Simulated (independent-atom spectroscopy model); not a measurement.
**Angle-resolved photoemission from 0.32 nm ZrN on GaAs**

Model calculation of the angle-resolved photoelectron peak ratio of a uniform film on a substrate, with effective attenuation lengths from TPP-2M inelastic mean free paths (nominal band gaps) corrected for elastic scattering by the single-scattering albedo, Dirac-Hartree-Slater cross sections, magic-angle geometry in the dipole approximation. Angles are from the surface normal. Film ZrN (6.31 g/cm³) on GaAs (5.32 g/cm³), photon energy 1486.7 eV, peaks Zr 3p3/2 (film) and Ga 2p3/2 (substrate).

Attenuation lengths: 1.74 nm for the film peak in the film, 0.706 nm for the substrate peak in the film and 0.826 nm in the substrate.

The ratio is R = R∞·[1 − exp(−d/(L_f cos θ))]/exp(−d/(L_s cos θ)), with L_f and L_s the first two lengths and R∞ = 0.8282 the ratio of the bulk signals, which holds the third.

```csv
emission angle (°),film/substrate ratio
0,0.219
10,0.224
20,0.239
30,0.268
40,0.320
45,0.360
50,0.417
55,0.501
```
